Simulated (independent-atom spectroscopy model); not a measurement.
**X-ray reflectivity of Ag / MgO**

Model calculation of the specular X-ray reflectivity by Parratt recursion with Névot-Croce roughness and Henke factors; no beam divergence or background; θ is the grazing angle of incidence, not 2θ. Photon energy 8047.8 eV; layers from the top.

```csv
layer,density (g/cm³),thickness (nm),roughness of its top (nm)
Ag,9.86,3.66,0.78
MgO,3.58,substrate,0.72
```

(θ (°), log₁₀ R): (0.100, -0.02), (0.150, -0.03), (0.200, -0.05), (0.250, -0.08), (0.300, -0.34), (0.350, -0.54), (0.400, -0.71), (0.450, -0.87), (0.500, -1.02), (0.550, -1.18), (0.600, -1.34), (0.650, -1.50), (0.700, -1.67), (0.750, -1.85), (0.800, -2.04), (0.850, -2.23), (0.900, -2.44), (0.950, -2.67), (1.000, -2.91), (1.050, -3.18), (1.100, -3.48), (1.150, -3.83), (1.200, -4.23), (1.250, -4.67), (1.300, -4.94), (1.350, -4.85), (1.400, -4.69), (1.450, -4.59), (1.500, -4.53), (1.550, -4.53), (1.600, -4.55), (1.650, -4.60), (1.700, -4.67), (1.750, -4.76), (1.800, -4.87), (1.850, -5.00), (1.900, -5.14), (1.950, -5.30), (2.000, -5.48), (2.050, -5.68), (2.100, -5.89), (2.150, -6.13), (2.200, -6.41), (2.250, -6.72), (2.300, -7.09), (2.350, -7.55), (2.400, -8.22)

The reflectivity stays below one half from 0.3° on. Away from its ends the grid shows 1 minimum deeper than 0.02 in log₁₀ R, and log₁₀ R is -8.2 at 2.4°.
